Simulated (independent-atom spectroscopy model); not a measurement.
Calculated: specular X-ray reflectivity by Parratt recursion with Névot-Croce roughness and Henke factors; no beam divergence or background; θ is the grazing angle of incidence, not 2θ. Photon energy 10000 eV (λ = 1.2398 Å).

Q: A film of AlN lies on Al₂O₃ (density 3.95 g/cm³, roughness 0.78 nm). What thickness, density and surface roughness give this curve?

(θ (°), log₁₀ R): (0.080, 0.00), (0.110, 0.00), (0.140, -0.01), (0.170, -0.01), (0.200, -0.02), (0.230, -0.18), (0.260, -1.24), (0.290, -1.64), (0.320, -1.56), (0.350, -2.13), (0.380, -2.36), (0.410, -2.19), (0.440, -2.49), (0.470, -2.99), (0.500, -2.80), (0.530, -2.81), (0.560, -3.21), (0.590, -3.48), (0.620, -3.26), (0.650, -3.35), (0.680, -3.80), (0.710, -3.90), (0.740, -3.70), (0.770, -3.86), (0.800, -4.32), (0.830, -4.30), (0.860, -4.14), (0.890, -4.33), (0.920, -4.80), (0.950, -4.71), (0.980, -4.57), (1.010, -4.80), (1.040, -5.27), (1.070, -5.12), (1.100, -5.00), (1.130, -5.26), (1.160, -5.74), (1.190, -5.55), (1.220, -5.44), (1.250, -5.73), (1.280, -6.21), (1.310, -5.99), (1.340, -5.89), (1.370, -6.20), (1.400, -6.69), (1.430, -6.44), (1.460, -6.36), (1.490, -6.68), (1.520, -7.20), (1.550, -6.91)

A: The curve was made with thickness 29.5 nm, density 3.23 g/cm³ and roughness 0.84 nm. In a fit the fringe spacing fixes the thickness, the fringe contrast the density (the film is lighter than the substrate, whose critical angle can dominate), and the decay at high angle the roughness. Three successive clear minima on this grid, from 1.28° to 1.52°, give λ/(2Δsin θ) ≈ 30 nm without a refraction correction.
